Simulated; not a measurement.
Ta2Sn2O7 in space group Fd-3m (No. 227; Ta on 16c, Sn on 16d, O on 8b, O on 48f) under volume change, PBEsol (plane waves, PAW), shape and atoms relaxed at each volume.

| V (Å³/atom) | E − E(relaxed) (meV/atom) | P (GPa) | gap on the k-mesh (eV) |
|---|---|---|---|
| 12.319 | 62.4 | 17.53 | 1.22 |
| 12.725 | [?] | [?] | [?] |
| 13.131 | 6.4 | 5.11 | 1.42 |
| 13.537 | 0.0 | -0.01 | 1.51 |
| 13.944 | [?] | [?] | [?] |
| 14.350 | 22.3 | -8.44 | 1.66 |
| 14.756 | 48.1 | -11.88 | 1.72 |

What belongs in the gaps?


- 12.725, E − E(relaxed) (meV/atom): 26.5
- 12.725, P (GPa): 10.94
- 12.725, gap on the k-mesh (eV): 1.33
- 13.944, E − E(relaxed) (meV/atom): 5.9
- 13.944, P (GPa): -4.50
- 13.944, gap on the k-mesh (eV): 1.59

What does a third-order Birch–Murnaghan fit give for V₀, B₀ and B′?

V₀ = 13.54 Å³/atom, B₀ = 159 GPa, B′ = 3.3.

How does the gap respond to pressure near equilibrium?

dE_g/d ln V ≈ 2.8 eV, so dE_g/dP = −(dE_g/d ln V)/B₀ ≈ -17 meV/GPa (for the gap sampled on this mesh).

The first step of the workflow began from a Materials Project structure, measured or hypothetical; the Crystallography Open Database files this formula in space group No. 227, but the cells were not matched. Its standing as an ambient phase is unchecked. The cell was relaxed with PBEsol under the symmetry of its start. At this level the phase is dynamically unstable (imaginary phonons). The run is not spin-polarised. Scalar-relativistic: spin–orbit coupling is off unless named, which matters more the heavier the elements.

Potentials: the later of the program's two PAW sets.
